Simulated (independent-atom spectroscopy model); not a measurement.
Cd₄BiB₃O₁₀: ion backscattering

Material: Cd₄BiB₃O₁₀, density 6.176 g/cm³ (from a DFT-relaxed cell). Simulated ion backscattering from a thin film (Rutherford cross sections with L'Ecuyer screening, mean atomic weights, no energy loss or resonances); ideal resolution, and atoms about as light as the ion give no peak.

Conditions: 3 MeV ⁷Li ions, scattering angle 170°.

```csv
energy (keV),assignment,relative intensity,kinematic factor,cross section (b/sr)
139,B,0.28,0.0462,0.0112
463,O,4.6,0.1544,0.0552
2341,Cd,100.0,0.7803,2.98
2626,Bi,74.5,0.8752,8.88
```
